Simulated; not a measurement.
ZnSe (rock salt, high-pressure phase)

```cif
data_SeZn
_chemical_formula_sum 'Zn1 Se1'
_space_group_name_H-M_alt 'P 1'
_space_group_IT_number 1
_cell_length_a 3.72680
_cell_length_b 3.72680
_cell_length_c 3.72680
_cell_angle_alpha 60.000
_cell_angle_beta 60.000
_cell_angle_gamma 60.000
loop_
_space_group_symop_operation_xyz
  'x, y, z'
loop_
_atom_site_label
_atom_site_type_symbol
_atom_site_fract_x
_atom_site_fract_y
_atom_site_fract_z
_atom_site_occupancy
Zn1 Zn 0.00000 0.00000 0.00000 1
Se1 Se 0.50000 0.50000 0.50000 1
```

The volume is varied about the relaxed value V₀ at fixed cell shape. Symmetry pins the atoms to their sites.

Level of theory: PBEsol (plane waves to 420 eV, PAW, scalar-relativistic). k mesh 15×15×15 (Γ-centred), Fermi-Dirac smearing 0.05 eV. E stands for the smeared free energy. The relaxation of ZnSe began in Pnma and ended in this group. Rock salt is the structure that ZnSe takes under high pressure, relaxed here at zero pressure; the measured ambient cells at hand have space group No. 186 or 216. ZnSe was relaxed with its symmetry unable to fall. ΔE is measured from the relaxed starting cell. The last digit holds for this mesh only.

```
V (Å³/atom)  ΔE (meV/atom)
-----------  -------------
17.202                19.0
17.422                11.9
17.642                 6.5
17.861                 2.8
18.081                 0.7
18.300                 0.0
18.520                 0.7
18.740                 2.6
18.959                 5.7
19.179                 9.9
19.399                15.1
```

### Question
What bulk modulus B₀ follows from a third-order Birch-Murnaghan fit?

### Answer
82.1 GPa.

### Question
What is the fitted pressure derivative B₀′?

### Answer
4.6.

(A scan under strain: stresses follow from slopes of the energy per volume, elastic moduli from its curvatures.)
